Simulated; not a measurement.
# Calculated with an electronic-structure code: Na2PtCl6, settings compared

Input:

```yaml
crystal:
  lattice:
    - [0.0, 4.636122, 4.636122]
    - [4.636122, 0.0, 4.636122]
    - [4.636122, 4.636122, 0.0]
  atoms:
    - { symbol: Cl, position: [0.76037, 0.23963, 0.23963] }
    - { symbol: Cl, position: [0.23963, 0.76037, 0.23963] }
    - { symbol: Cl, position: [0.23963, 0.76037, 0.76037] }
    - { symbol: Cl, position: [0.76037, 0.23963, 0.76037] }
    - { symbol: Cl, position: [0.23963, 0.23963, 0.76037] }
    - { symbol: Cl, position: [0.76037, 0.76037, 0.23963] }
    - { symbol: Na, position: [0.25, 0.25, 0.25] }
    - { symbol: Na, position: [0.75, 0.75, 0.75] }
    - { symbol: Pt, position: [0.0, 0.0, 0.0] }
  symmetry: { tolerance: 0.0003 }
kpoints:
  mp_grid: { grid: [4, 4, 4], shift: [0, 0, 0] }
magnetization:
  spin_polarized: false
scf:
  occupations: { method: fermi_dirac, width: 0.0472 }
hamiltonian:
  pseudopotentials: { kind: paw }
  xc: r2scan
basis:
  ecutwfc: 500
output:
  forces: true
  stress: true
  eigenvalues: true
  write_density: true
  write_potential: true
  elf: true
  volumetric_format: npy
```

Launch command:

```bash
dft run input.yaml --threads 1 --pin off --max-ram 2560MiB --backend cpu --events-out ev --progress --plain --runs-dir out
```

Origin of the cell: a known structure type with other elements, at an estimated volume, so it need not be a known compound.

Output of this run (shortened):

```
Pseudopotentials: kind: paw
Pseudopotential: Cl, paw, valence charge 7, recommended cutoff 500 eV (meta_gga), Cl.paw
Pseudopotential: Na, paw, valence charge 9, recommended cutoff 500 eV (meta_gga), Na.paw
Pseudopotential: Pt, paw, valence charge 18, recommended cutoff 500 eV (meta_gga), Pt.paw
Functional definition: r2SCAN
  exchange = r2scan_x(k0 = k0, k1 = k1, a1 = a1)
  correlation = r2scan_c
Crystal: 9 atoms, lattice volume = 199.294 Å³
Basis set: ecut = 500 eV, 5029 PW (Γ), exchange–correlation on 192×192×192 points (64 copies of the dense FFT grid, shifted against one another)
Bands: 48, of which v1, the nominal top of the filled ones, is band 39 counted from 1 (38 counted from 0)
Symmetry: 48 space group operations
[… 11 lines left out …]
Initial density: superposition of atomic densities (neutral atoms: chi_scale 0, normalization atom), corrected by the library's trained network
Functional: x = r2scan, c = r2scan; τ floored in thin density (d = 2e-4 eV/Å³)
SCF iter   1: F=—  HF=-22025.784128 eV  Δρ=6.55e-3  dr2=4.33e-2  dr2_τ=1.70e-1  defer=7
SCF iter   2: F=—  HF=-22025.852640 eV  Δρ=3.20e-3  dr2=8.06e-3  dr2_τ=1.53e-3  defer=35
SCF iter   3: F=—  HF=-22025.852735 eV  Δρ=1.26e-3  dr2=1.37e-3  dr2_τ=3.77e-4  defer=35
SCF iter   4: F=—  HF=-22025.853168 eV  Δρ=3.38e-4  dr2=1.58e-4  dr2_τ=2.18e-5  defer=35
SCF iter   5: F=—  HF=-22025.853204 eV  Δρ=4.87e-5  dr2=4.77e-6  dr2_τ=3.39e-7  defer=35
SCF iter   6: F=—  HF=-22025.853054 eV  Δρ=1.06e-5  dr2=2.37e-7  dr2_τ=3.05e-8  defer=35
SCF iter   7: F=-22025.853054 eV  HF=-22025.853054 eV  Δρ=3.09e-6  dr2=2.82e-8  dr2_τ=1.27e-9
SCF 1 converged in 7 iterations: F = -22025.853054 eV  dr2 = 2.82e-8
SCF converged after 7 iterations
Free energy (F): -22025.853054 eV
Harris-Foulkes:  -22025.853054 eV  (|F-HF|=2.16e-9)
Internal energy: -22025.853054 eV  (E = F + TS)
E sigma→0 (E₀):  -22025.853054 eV
Fermi energy:    4.752871 eV
--- Per-component energies (eV) ---
  E_band       = -1027.848406
  E_kinetic    = 1855.563640
  E_local      = -7657.565300  (includes V_loc(G=0)·N_el)
  E_nonlocal   = 602.739535
  E_hartree    = 2866.829476
  E_xc         = -952.488621
  E_vxc        = -1262.074238  (∫ρ·V_xc dr)
  E_paw        = -14013.818976  (= ΣΔE_a)
  E_vpaw       = -374.237259  (= ΣTr[D̂ρ^β])
  E_aug_tail   = 0.000334  (compensation charges beyond the density's cutoff)
  E_vtau       = 74.062179  (kinetic-family band-sum trace: ∫τ·v_τ [+ j·A + Jᵃ·Aᵃ] dr)
  E_ewald      = -4726.010673
  E_core_change = -1.102470  (= ΣΔE_core)
  E_smearing   = -0.000000  (= −TS)
  Σ components = -22025.853054   (vs F -22025.853054, Δ=0.00e0)
--- Forces (eV/Å), atoms counted from 1 ---
  atom   1  Cl     1.804457    -0.000000    -0.000000
  atom   2  Cl     0.000000     1.804457     0.000000
[… 2 lines left out …]
  atom   5  Cl    -0.000000    -0.000000     1.804457
  atom   6  Cl    -0.000000     0.000000    -1.804457
  atom   7  Na    -0.000000    -0.000000     0.000000
  atom   8  Na    -0.000000     0.000000    -0.000000
  atom   9  Pt    -0.000000     0.000000     0.000000
  max |Σ_I F_I| component: 1.33e-15 eV/Å
--- Stress (GPa, compression-positive) ---
        7.908102       0.000000      -0.000000
       -0.000000       7.908102      -0.000000
        0.000000      -0.000000       7.908102
  P = ⅓ Tr σ = 7.9081 GPa (79.081 kbar)
```

The same input was run again with these changes:

1. `scf.eigensolver.kind` default → davidson; `basis.precision` default → f64; `scf.occupations.method` fermi_dirac → methfessel_paxton; `scf.occupations.width` 0.0472 → 0.15
2. `basis.ecutrho_ratio` default → 12; `scf.initial_density.chi_scale` default → 0.0
3. `hamiltonian.pseudopotentials` { kind: paw } → { kind: nc, accuracy: standard }; `magnetization` { spin_polarized: false } → { spin_polarized: true } (starts: ferro); `basis.ecutwfc` 500 → "200 eV"; typed moments: Cl1 2, Cl2 3, Cl3 3, Cl4 1, Cl5 3, Cl6 3, Na7 1, Na8 2, Pt9 3
4. `basis.ecutwfc` 500 → "36.7 Ry"

```json
{"run": "base", "end": "converged", "SCF iterations": "7", "P (GPa)": "7.91", "max force component (eV/Å)": "1.804", "moment (μB)": "–", "ΔE(σ→0) (meV/atom)": "0"}
{"run": "1", "end": "converged", "SCF iterations": "7", "P (GPa)": "7.91", "max force component (eV/Å)": "1.804", "moment (μB)": "–", "ΔE(σ→0) (meV/atom)": "0.00"}
{"run": "2", "end": "input refused", "SCF iterations": "0", "P (GPa)": "–", "max force component (eV/Å)": "–", "moment (μB)": "–", "ΔE(σ→0) (meV/atom)": "–"}
{"run": "3", "end": "converged", "SCF iterations": "17", "P (GPa)": "4.74", "max force component (eV/Å)": "1.542", "moment (μB)": "0.00", "ΔE(σ→0) (meV/atom)": "–"}
{"run": "4", "end": "converged", "SCF iterations": "7", "P (GPa)": "7.91", "max force component (eV/Å)": "1.804", "moment (μB)": "–", "ΔE(σ→0) (meV/atom)": "0.01"}
```

Energies are compared only where functional, datasets, charge and starting cell are the same.

Not properties of the system: run 3 (too coarse or loose: `basis.ecutwfc` = "200 eV").

Caveats of the base run: no spin-orbit coupling, though heavy elements are present.

Run 3: a starting moment was lost; the cutoff lies below the datasets' advice; the norm-conserving files were made for PBE, not for this functional.
Run 4: the cutoff lies below the datasets' advice.

The base run ran for 12 s on 1 thread of Intel(R) Xeon(R) Platinum 8375C CPU @ 2.90GHz (Ice Lake) (shared host), peak memory 0.97 GiB, from the program's own first density.
